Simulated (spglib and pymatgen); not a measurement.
La$_{3}$Tl in Pm-3m

Space group Pm-3m (No. 221); a = 5.090 Å, b = 5.090 Å, c = 5.090 Å, α = 90.00°, β = 90.00°, γ = 90.00°

| atom | site | symmetry | x | y | z |
|---|---|---|---|---|---|
| La | 3c | 4/mm.m | 0.0000 | 0.5000 | 0.5000 |
| Tl | 1a | m-3m | 0.0000 | 0.0000 | 0.0000 |

**Question.** What layers does a cut along (111) meet, and what is the surface unit cell?

**Answer.** Surface mesh 7.199 Å × 7.199 Å, angle 120.0°, area 44.88 Å². The stacking repeats (up to a lateral shift) every 2.939 Å. Layers (atoms within 0.1 Å grouped), per mesh:

```
layer  height (Å)   atoms  gap to next (Å)
-----  ----------  ------  ---------------
1            0.00  Tl La3             2.94
```

The structure is the DFT-relaxed one (GGA, GGA+U or r2SCAN) of Materials Project entry mp-371. By spglib and pymatgen, symprec 0.01 Å.
